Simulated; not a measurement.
Problem. CaTiO$_{3}$ (cubic perovskite, Pm-3m) is relaxed with the unnamed program at the PBE level (PAW). What lattice parameters of the conventional cell result?

Solution. a = 3.882 Å.

Problem. Is it a metal or does it have a gap at this level?

Solution. A gap of 1.89 eV, indirect.

The workflow started from an entry of the Crystallography Open Database (COD), which files this formula under 5 space groups. Whether it is the stable phase at ambient conditions was not checked. The PBE relaxation kept the symmetry of its start; its stability against distortions is not shown here. No spin polarisation was allowed.

Potentials: the later of the program's two PAW sets.
